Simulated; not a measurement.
Given:

RbFeF$_{4}$:
```
CELL_PARAMETERS angstrom
      3.89770     0.00000     0.00000
      0.00000     3.89770     0.00000
      0.00000     0.00000     6.41189
ATOMIC_POSITIONS crystal
  Rb 0.00000 0.00000 0.00000
  Fe 0.50000 0.50000 0.50000
  F  0.50000 0.50000 0.79431
  F  0.50000 0.50000 0.20569
  F  0.50000 0.00000 0.50000
  F  0.00000 0.50000 0.50000
```
The run is spin-polarised, in the one order tried: ferromagnetic.

This is the r²SCAN-relaxed structure.

### Question
All from r²SCAN (plane waves, PAW), unless another level is named. Predict the Bader charges.

### Answer
Rb +0.93, Fe +2.11, F -0.76 e.

Space group P4/mmm. The first step of the workflow began from a Materials Project structure, measured or hypothetical; the Crystallography Open Database copy checked does not list it. COD files the formula under space group No. 57, so this cell is another polymorph or a model. Whether it is the stable phase at ambient conditions was not checked. The cell was relaxed with r²SCAN under the symmetry of its start; its stability against distortions is not shown here. Magnetic state: ferromagnetic, the only order run, not a proven ground state. The cell computed holds one magnetic atom, so no antiferromagnetic order was within reach. Other orbital occupations within this spin state were not tried. No Hubbard U is applied.

Potentials: the later of the program's two PAW sets.
